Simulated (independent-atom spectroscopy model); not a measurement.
**Y₄C₇: photoelectron survey**

Material: Y₄C₇, density 4.587 g/cm³ (from a DFT-relaxed cell). Peak areas are calculated for a homogeneous solid (computed cross sections, dipole angular factors, TPP-2M paths, tabulated binding energies of the elements, no chemical shifts). The TPP-2M gap parameter is set to 0, which shortens the paths if the solid is an insulator. Listed are full shells bound by more than 14 eV, with kinetic energy above 150 eV and area above 1 % of the strongest (a doublet is listed only if both partners pass the cuts on binding and kinetic energy, and then whole if its stronger partner passes 1 %); Auger lines and the 2s levels of N, O and F are left out, and shallow levels are bands in real solids.

Conditions: photon energy 1486.7 eV, 90° between source and analyser.

```csv
binding energy (eV),assignment,relative intensity
18.0,C 2s,2.1
23.1,Y 4p3/2,14.8
24.4,Y 4p1/2,7.7
43.8,Y 4s,8.6
155.8,Y 3d5/2,73.8
157.7,Y 3d3/2,51.0
284.2,C 1s,39.3
298.8,Y 3p3/2,100.0
310.6,Y 3p1/2,50.8
392.0,Y 3s,42.2
```

Q: How do the shares of the listed intensity compare with the atomic fractions?

A: Y: 89.4 % of the intensity, 36.4 % of the atoms; C: 10.6 % of the intensity, 63.6 % of the atoms. Subshell cross sections and mean free paths differ from peak to peak.
